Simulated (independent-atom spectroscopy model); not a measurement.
# Ion backscattering of VP₃O₉

Material: VP₃O₉, density 2.965 g/cm³ (from a DFT-relaxed cell). Calculated for a thin film: kinematic factor at the mean atomic weight, Rutherford cross section in the laboratory frame with L'Ecuyer screening, area = atoms × cross section. Energy loss, isotope splitting and nuclear resonances are left out, resolution is ideal, and atoms about as light as the ion give no peak.

Conditions: 2 MeV ⁴He ions, scattering angle 160°.

```csv
energy (keV),assignment,relative intensity,kinematic factor,cross section (b/sr)
742,O,78.1,0.3708,0.0780
1208,P,100.0,0.6040,0.300
1474,V,79.8,0.7368,0.718
```

Question: How do the shares of the listed intensity compare with the atomic fractions?

Answer: P: 38.8 % of the intensity, 23.1 % of the atoms; V: 31.0 % of the intensity, 7.7 % of the atoms; O: 30.3 % of the intensity, 69.2 % of the atoms. The Rutherford cross section grows roughly as Z².
